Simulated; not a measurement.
A run. Input:

Input:
```yaml
crystal:
  lattice:
    - [4.0053930516, 0.0, 0.0]
    - [0.0, 4.0053930516, 0.0]
    - [0.0, 0.0, 4.0053930516]
  atoms:
    - { symbol: K, position: [0.5, 0.5, 0.5] }
    - { symbol: Mg, position: [0.0, 0.0, 0.0] }
    - { symbol: F, position: [0.0, 0.5, 0.0] }
    - { symbol: F, position: [0.5, 0.0, 0.0] }
    - { symbol: F, position: [0.0, 0.0, 0.5] }
kpoints:
  mp_grid: { grid: [5, 5, 5] }
hamiltonian:
  xc: hse06
  pseudopotentials: { kind: paw }
scf:
  occupations: { method: fixed }
checkpoint: { read: static.run }
output: { bader: true, populations: true }
```

Output (shortened):

```
WARN checkpoint.read: basis.xc_grid differs: saved 2, current 1 (points along each axis for each point of the dense box …
WARN checkpoint.read: where the exact-exchange loop starts from the saved orbitals it accepts no state on its first cycle, because this run solves another …
Pseudopotential: K, paw, valence charge 9
Pseudopotential: Mg, paw, valence charge 10
Pseudopotential: F, paw, valence charge 7
Functional definition: HSE06
davidson cushion auto → on  (no smearing: the cushion is to keep the highest requested band from converging to the state above it …
Crystal: 5 atoms, lattice volume = 64.259 Å³
Basis set: ecut = 420 eV, 1237 PW (Γ)
Bands: 25, of which v1, the nominal top of the filled ones, is band 20 counted from 1 (19 counted from 0)
Symmetry: 48 space group operations
Space group: Pm-3m (ITA 221), of the structure as read, at distance tolerance 4.0e-5 Å
k-points: 10 of 125
Exchange kernel: α = 0.2500, screened, ω = 0.2079 Å⁻¹, Wigner–Seitz truncation, v(0) = 1045.3583 eV·Å³, q-mesh 5×5×5, nearest image of the exchange supercell L …
Frozen-core exchange: fock
iter 1 solved again at ethr=1.65e-10 eV; its pass at ethr=1.00e-1 eV (dr2=6.59e-8 eV) is discarded
SCF iter   1: F=—  HF=-5895.561871 eV  |F-HF|=—  |Δ(HF+E_count)|=         —  Δρ=6.35e-5  dr2=1.43e-6  ethr=1.65e-10  ⟨swp⟩=6.5  Hψ=1480  notcnv=0
preconditioner: auto → none
SCF iter   2: F=—  HF=-5895.561871 eV  |F-HF|=—  |Δ(HF+E_count)|=   3.80e-7  Δρ=2.34e-5  dr2=8.64e-7  ethr=1.65e-10  ⟨swp⟩=4.3  Hψ=938  notcnv=0
SCF iter   3: F=—  HF=-5895.561883 eV  |F-HF|=—  |Δ(HF+E_count)|=   1.23e-5  Δρ=2.50e-5  dr2=2.15e-7  ethr=1.65e-10  ⟨swp⟩=4.0  Hψ=838  notcnv=0
iter 4 solved again at ethr=1.19e-11 eV; its pass at ethr=1.65e-10 eV (dr2=5.55e-9 eV) is discarded
SCF iter   4: F=-5895.561883 eV  HF=-5895.561883 eV  |F-HF|=9.47e-9  |Δ(HF+E_count)|=   6.05e-8  Δρ=5.40e-6  dr2=8.98e-9  ethr=1.19e-11  ⟨swp⟩=2.2  Hψ=1342  notcnv=0
SCF 1 converged in 4 iterations: F = -5895.561883 eV  dr2 = 8.98e-9
hybrid outer 1: dexx = +2.183e-7 eV, tail = 2.91e-8 eV
Crystal: 5 atoms, lattice volume = 64.259 Å³
Exchange kernel: α = 0.2500, screened, ω = 0.2079 Å⁻¹, Wigner–Seitz truncation, v(0) = 1045.3583 eV·Å³, q-mesh 5×5×5, nearest image of the exchange supercell L …
Frozen-core exchange: fock
SCF iter   1: F=—  HF=-5895.561883 eV  |F-HF|=—  |Δ(HF+E_count)|=         —  Δρ=5.81e-6  dr2=5.03e-9  ethr=2.50e-9  ⟨swp⟩=2.0  Hψ=550  notcnv=0
preconditioner: auto → none
SCF iter   2: F=-5895.561883 eV  HF=-5895.561883 eV  |F-HF|=3.06e-9  |Δ(HF+E_count)|=   9.09e-9  Δρ=2.71e-6  dr2=1.05e-9  ethr=1.24e-11  ⟨swp⟩=4.0  Hψ=752  notcnv=0
SCF 2 converged in 2 iterations: F = -5895.561883 eV  dr2 = 1.05e-9
hybrid outer 2: dexx = +7.676e-10 eV, tail = 2.66e-9 eV, Δε = 1.64e-4 eV (about 6.15e-5 eV left of the loop's levels)
hybrid SCF converged: 2 outer / 6 inner (+0 warm-up), last move |dexx| = 7.68e-10 eV, tail = 2.66e-9 eV
Stability not checked (fock_operator)
Free energy (F): -5895.561883 eV
Frozen-core exchange: fock
Harris-Foulkes:  -5895.561883 eV  (|F-HF|=3.06e-9)
Internal energy: -5895.561883 eV  (E = F + TS)
E sigma→0 (E₀):  -5895.561883 eV
Fermi energy:    0.940553 eV
--- Per-component energies (eV) ---
  E_band       = -606.827200
  E_kinetic    = 961.950667
  E_local      = -3758.159950  (includes V_loc(G=0)·N_el)
  E_nonlocal   = 323.139960
  E_hartree    = 1371.086104
  E_xc         = -325.982860
  E_vxc        = -408.010728  (∫ρ·V_xc dr)
  E_exx        = -156.361366  (= α·E_x^exact, valence–valence)
  E_paw        = -1602.581936  (= ΣΔE_a)
  E_vpaw       = -155.202664  (= ΣTr[D̂ρ^β])
  E_aug_tail   = 0.006258  (compensation charges beyond the density's cutoff)
  E_ewald      = -2708.392158
  E_core_change = -0.266602  (= ΣΔE_core)
  E_smearing   =  0.000000  (= −TS)
  E_closure    = 0.000000  (closes the sum)
  Σ components = -5895.561883   (vs F -5895.561883, Δ=-9.09e-13)
  [band-id]    e_kinetic+e_local+e_nonlocal+2·e_hartree+e_vxc+2·e_exx+e_vpaw+e_augmentation_tail = -606.826981   (vs E_band -606.827200, Δ=2.19e-4)
--- Band table (eV; the first three rows and the last of 10) ---
  k-point 0: bands = ["-73.7071", "-38.6239", "-38.6239", "-38.6239", "-26.0628", "-20.6342", "-19.9852", "-19.9852", "-8.2102", "-8.2102", "-8.2102", "-1.4227", "-1.4227", "-1.4227", "0.3580", "0.3580", "0.3580", "0.7034", "0.7034", "0.7034", "10.4656", "13.3968"]
  k-point 1: bands = ["-73.7071", "-38.6261", "-38.6238", "-38.6238", "-26.0528", "-20.5893", "-20.0312", "-19.9825", "-8.2016", "-8.1896", "-8.1896", "-1.3813", "-1.3745", "-1.3745", "0.2782", "0.2828", "0.2828", "0.3546", "0.6269", "0.6269", "11.1465", "13.7496"]
  k-point 2: bands = ["-73.7071", "-38.6297", "-38.6237", "-38.6237", "-26.0365", "-20.4980", "-20.1241", "-19.9780", "-8.1876", "-8.1556", "-8.1556", "-1.2873", "-1.2873", "-1.2042", "-0.2856", "0.1518", "0.1518", "0.1535", "0.5059", "0.5059", "12.7065", "14.0680"]
  k-point 9: bands = ["-73.7071", "-38.6293", "-38.6293", "-38.6293", "-26.0043", "-20.2036", "-20.1317", "-20.1317", "-8.3644", "-8.3644", "-8.3247", "-2.7380", "-0.7445", "-0.6336", "-0.6336", "-0.1567", "-0.1567", "0.8900", "0.8900", "0.9406", "13.8667", "14.1548"]
  guard bands above this table: 3 of the run's 25 bands. The solve was not asked for them (output.publish_guard_bands: true or output.eigenvalues …
--- Löwdin populations: 5 sites ---
  site symbol       q [e]
     0      K      8.1644
     1     Mg      8.3081
     2      F      7.7920
     3      F      7.7920
     4      F      7.7920
  spilling = 0.003787 (of n_electrons = 40.000000)
--- Bader charges: 5 sites ---
  site symbol  charge [e]  shift [e]
     0      K      0.8953     0.0000
     1     Mg      1.7919     0.0057
     2      F     -0.8957     0.0019
     3      F     -0.8957     0.0019
     4      F     -0.8957     0.0019
  shift: an alarm, by how much a part of what the PAW files miss would move the charge. Where it is large, compare
  with a run on PAW files of another source; a small one proves nothing
  estimated error of the sums over rays = 1.5e-4 e
```

Cost: roughly 50 core-seconds on shared cores.

The HSE06 relaxation kept the symmetry of its start.

Potentials: the later of the program's two PAW sets.

The program is a plane-wave DFT code.
